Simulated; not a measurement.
According to the unnamed program at the PBEsol level (PAW), IrPt in the CsCl type structure (Pm-3m) relaxes to a = 3.097 Å. Against the elements it lies at 0.42 eV/atom, with no fitted shifts.

Electronic character: metallic (no gap). Gap from PBEsol with spin–orbit coupling: none (metallic).

An equation-of-state fit gives a bulk modulus of 312 GPa. The relaxed-ion elastic constants in GPa are C11 = 106, C12 = 416, C44 = 217. The highest mode at Γ lies at 4.31 THz.

The start of the workflow was typed in or built on a structure type; neither database checked (COD, Materials Project) lists it. Its standing as an ambient phase is unchecked. Symmetry was held in the PBEsol relaxation. At this level the phase is mechanically unstable. No spin polarisation was allowed. Its formation energy is positive at this level, so it is also unstable against separation into the elements. As this level gives no gap, shear constants depend on the k-mesh and smearing (Fermi–Dirac, 0.1 eV here). As this level gives no gap, phonon frequencies hold no LO–TO term and depend on the k-mesh and smearing (Fermi–Dirac, 0.1 eV here). On the denser mesh and wider smearing of the elastic run this cell carries a stress of 0.3 GPa. The references are the lowest solids computed at this level, not always the standard phases. Scalar-relativistic: spin–orbit coupling is off unless named, which matters more the heavier the elements.

Potentials: the earlier of the program's two PAW sets. The files were generated under PBE; for other functionals the program regenerates the frozen cores, and for LDA and PBEsol the local potential too.
